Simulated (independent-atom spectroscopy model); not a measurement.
Simulated ion backscattering from a thin film (Rutherford cross sections with L'Ecuyer screening, mean atomic weights, no energy loss or resonances); ideal resolution, and atoms about as light as the ion give no peak. Conditions: 1.5 MeV ⁴He ions, scattering angle 165°.

Task: Which composition gives this spectrum?

| energy (keV) | relative intensity |
| --- | --- |
| 1197 | 16.0 |
| 1338 | 26.0 |
| 1384 | 100.0 |

In this model the signal per atom, relative to the largest, is 0.160 for the peak at 1197, 0.519 for the peak at 1338, 1.00 for the peak at 1384.

A. Ba₃GaPt₂
B. Ba₂GaPt₃
C. Ba₃Ga₄Pt₂
D. BaGa₂Pt₂

Result: D. Assignments: 1197 Ga, 1338 Ba, 1384 Pt. Intensity over signal per atom gives Ga 16.0/0.160 ≈ 100, Ba 26.0/0.519 ≈ 50, Pt 100.0/1.00 ≈ 100, in the ratio 2 : 1 : 2.
